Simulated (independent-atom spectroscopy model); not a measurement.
Calculated by the mixture rule from the Elam, Ravel and Sieber tables (narrow beam). Densities come from database cells, mostly DFT-relaxed, and some compounds are hypothetical. Photon energy 200 keV.

Q: Order these materials by μ/ρ (cm²/g), smallest first.
A. Sr₄Br₆O (4.345 g/cm³)
B. Ho₂Te₃ (6.822 g/cm³)
C. Li₄CrTe₃O₁₂ (4.803 g/cm³)
D. Ho₂CuGe₆ (7.743 g/cm³)

A: A (0.1912), C (0.2522), D (0.3451), B (0.4701).
